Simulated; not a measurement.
AlPt (rock salt, space group No. 225) at seven volumes, PBEsol (plane waves, PAW), scaled uniformly. One row is withheld.

```
V (Å³/atom)  P (GPa)
-----------  -------
14.918         17.30
15.410             ?
15.902          4.83
16.393         -0.01
16.885         -4.11
17.377         -7.57
17.869        -10.50
```

Q: Fit the shown pressures and predict the withheld one.

A: P = (3/2)B₀(x^(7/2) − x^(5/2))[1 + (3/4)(B′ − 4)(x − 1)] with x = (V₀/V)^(2/3). Least squares on the six rows gives V₀ = 16.392 Å³/atom, B₀ = 148 GPa, B′ = 4.55. At V = 15.410, x = 1.0420 and P = 10.53 GPa. The run itself gave 10.55 GPa.

Space group Fm-3m (rock salt). The start of the workflow was typed in or built on a structure type; neither database checked (COD, Materials Project) lists it. Whether it is the stable phase at ambient conditions was not checked. The cell was relaxed with PBEsol under the symmetry of its start; of distortions, only those at the zone centre were tested. The run is not spin-polarised. Scalar-relativistic: spin–orbit coupling is off unless named, which matters more the heavier the elements.

Potentials: the earlier of the program's two PAW sets. The files were generated under PBE; for other functionals the program regenerates the frozen cores, and for LDA and PBEsol the local potential too.
